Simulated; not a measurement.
FeB2:
```cif
data_B8Fe4
_chemical_formula_sum 'Fe4 B8'
_space_group_name_H-M_alt 'Pnma'
_space_group_IT_number 62
_space_group_name_Hall '-P 2ac 2n'
_cell_length_a 4.74148
_cell_length_b 4.73385
_cell_length_c 3.67196
_cell_angle_alpha 90.000
_cell_angle_beta 90.000
_cell_angle_gamma 90.000
loop_
_atom_site_label
_atom_site_type_symbol
_atom_site_symmetry_multiplicity
_atom_site_Wyckoff_symbol
_atom_site_fract_x
_atom_site_fract_y
_atom_site_fract_z
_atom_site_occupancy
Fe1 Fe 4 c 0.02073 0.25000 0.87573 1
B1 B 8 d 0.16301 0.06839 0.39256 1
```

Relaxed at zero pressure with LDA (plane waves, PAW).

Task: The volume is lowered by 6 % and shape and atoms relax at that volume. What pressure results, and how do the axes share the change?

Result: 24.6 GPa; a -2.1 %, b -1.7 %, c -2.3 %; the energy rises by 30 meV/atom.

Task: The gap sampled on the k-mesh is 0.43 eV before. And after?

Result: 0.42 eV.

Task: Give the new structure.

Result: 
Space group Pnma (No. 62); a = 4.6418 Å, b = 4.6539 Å, c = 3.5863 Å, α = β = γ = 90.00°

| atom | site | symmetry | x | y | z |
|---|---|---|---|---|---|
| Fe | 4c | .m. | 0.0226 | 0.2500 | 0.8769 |
| B | 8d | 1 | 0.1642 | 0.0679 | 0.3913 |

The phase is kept; no other phase was compared at this pressure.

The first step of the workflow began from a Materials Project structure, measured or hypothetical; the Crystallography Open Database copy checked does not list it. COD files the formula under space group No. 191, so this cell is another polymorph or a model. Its standing as an ambient phase is unchecked. Symmetry was held in the LDA relaxation; of distortions, only those at the zone centre were tested. The run is not spin-polarised.

Potentials: the later of the program's two PAW sets.
